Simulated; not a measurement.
HfSi (CsCl type), relaxed and computed with several functionals (plane waves, PAW).

```tsv
functional	a (Å)	ΔH_f (eV/atom)	B₀ by P(V) fit (GPa)
PBEsol	3.251	-0.32	134
r²SCAN	3.276	-0.19	129
PBE	___	___	___
```

Task: Fill in the missing entries.

Result: 
- PBE, a (Å): 3.290
- PBE, ΔH_f (eV/atom): -0.24
- PBE, B₀ by P(V) fit (GPa): 124

Constructed cells (a structure type filled with these elements, in neither database checked): HfSi, CsCl type. Unstable at this level: HfSi, CsCl type with PBEsol; HfSi, CsCl type with r²SCAN. All cells were relaxed under the symmetry of their starts (and spin orders); stability against distortions was not tested throughout. Rows with no word on spin ran without spin polarisation. Scalar-relativistic: spin–orbit coupling is off unless named, which matters more the heavier the elements.

Potentials: the earlier of the program's two PAW sets. The files were generated under PBE; for other functionals the program regenerates the frozen cores, and for LDA and PBEsol the local potential too.

The program is a plane-wave DFT code.

Formation energies count from the lowest solids of the elements computed at the same level, not from gases.
